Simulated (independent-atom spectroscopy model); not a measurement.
Calculated: specular X-ray reflectivity by Parratt recursion with Névot-Croce roughness and Henke factors; no beam divergence or background; θ is the grazing angle of incidence, not 2θ. Photon energy 17479.3 eV (λ = 0.7093 Å).

Problem. A film of AlN lies on Si (density 2.33 g/cm³, roughness 0.29 nm). What thickness, density and surface roughness give this curve?

(θ (°), log₁₀ R): (0.080, 0.00), (0.110, -0.28), (0.140, -0.95), (0.170, -1.73), (0.200, -2.22), (0.230, -2.24), (0.260, -2.39), (0.290, -2.73), (0.320, -3.13), (0.350, -3.21), (0.380, -3.16), (0.410, -3.27), (0.440, -3.54), (0.470, -3.84), (0.500, -3.85), (0.530, -3.78), (0.560, -3.85), (0.590, -4.08), (0.620, -4.34), (0.650, -4.34), (0.680, -4.25), (0.710, -4.30), (0.740, -4.50), (0.770, -4.74), (0.800, -4.74), (0.830, -4.65), (0.860, -4.67), (0.890, -4.84), (0.920, -5.06), (0.950, -5.08), (0.980, -4.99), (1.010, -4.99), (1.040, -5.13), (1.070, -5.34), (1.100, -5.38), (1.130, -5.29), (1.160, -5.28), (1.190, -5.40), (1.220, -5.59), (1.250, -5.65), (1.280, -5.57), (1.310, -5.55), (1.340, -5.64), (1.370, -5.82), (1.400, -5.89), (1.430, -5.83), (1.460, -5.80), (1.490, -5.88), (1.520, -6.03), (1.550, -6.12), (1.580, -6.07), (1.610, -6.04), (1.640, -6.10), (1.670, -6.23), (1.700, -6.33), (1.730, -6.30), (1.760, -6.27), (1.790, -6.31), (1.820, -6.43), (1.850, -6.53)

Solution. The curve was made with thickness 13.2 nm, density 2.97 g/cm³ and roughness 0.17 nm. In a fit the fringe spacing fixes the thickness, the fringe contrast, and the critical angle where the film's is the higher one, the density, and the decay at high angle the roughness. Three successive clear minima on this grid, from 1.4° to 1.7°, give λ/(2Δsin θ) ≈ 14 nm without a refraction correction.
